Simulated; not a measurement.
The relaxed structure here is a generated cell of AlN: the first start was made by placing the elements on the sites of a structure type, and the end was not matched to a known phase here, so it may be hypothetical. Known forms of AlN include space group No. 186, 216.

The end point of a relaxation of AlN. Computed with r2SCAN (plane waves to 500 eV, PAW, scalar-relativistic).

```xyz
8
Lattice="-2.7415 2.7415 2.5849 2.7415 -2.7415 2.5849 2.7415 2.7415 -2.5849" Properties=species:S:1:pos:R:3 pbc="T T T"
N      0.0000     0.0000     3.8773
N      0.0000     0.0000     1.2924
N      2.7415     0.0000     1.2924
N      0.0000     2.7415     1.2924
Al     3.6966     0.9551     0.0000
Al     0.9551     1.7864     0.0000
Al     1.7864     0.9551     2.5849
Al    -0.9551     1.7864     2.5849
```

**Question.** Determine the symmetry and give the standard cell with its independent sites.

**Answer.** Space group I4/mcm (No. 140); a = b = 5.4830 Å, c = 5.1698 Å, α = β = γ = 90.00°

| atom | site | symmetry | x | y | z |
|---|---|---|---|---|---|
| N | 4a | 422 | 0.0000 | 0.0000 | 0.2500 |
| N | 4b | -42m | 0.0000 | 0.5000 | 0.2500 |
| Al | 8h | m.2m | 0.1742 | 0.3258 | 0.0000 |

**Question.** Give the shortest distances between elements (the closest pairs, up to four, under 3.6 Å).

**Answer.** Al–N 1.87 Å; N–N 2.58 Å; Al–Al 2.70 Å.

Volume per atom: 9.71 Å³
Band gap: no gap (metallic)
Density of states at the Fermi level: about 0.16 states/eV/atom (0.05 eV Fermi–Dirac broadening, 12×12×12 k-mesh)

No spin polarisation in the result.

The run could not lose the symmetry of its start: the end is stationary, and may be a saddle point rather than a minimum.
